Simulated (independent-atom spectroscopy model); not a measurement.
Angle-resolved photoemission from 0.73 nm ZrN on GaN

Model calculation of the angle-resolved photoelectron peak ratio of a uniform film on a substrate, with effective attenuation lengths from TPP-2M inelastic mean free paths (nominal band gaps) corrected for elastic scattering by the single-scattering albedo, Dirac-Hartree-Slater cross sections, magic-angle geometry in the dipole approximation. Angles are from the surface normal. Film ZrN (7 g/cm³) on GaN (6.15 g/cm³), photon energy 1253.6 eV, peaks Zr 3p3/2 (film) and Ga 3p3/2 (substrate).

Attenuation lengths: 1.37 nm for the film peak in the film, 1.65 nm for the substrate peak in the film and 1.76 nm in the substrate.

The ratio is R = R∞·[1 − exp(−d/(L_f cos θ))]/exp(−d/(L_s cos θ)), with L_f and L_s the first two lengths and R∞ = 1.618 the ratio of the bulk signals, which holds the third.

```
emission angle (°)  film/substrate ratio
                 0                  1.04
                10                  1.06
                20                  1.12
                30                  1.24
                40                  1.45
                45                  1.60
                50                  1.82
                55                  2.12
```
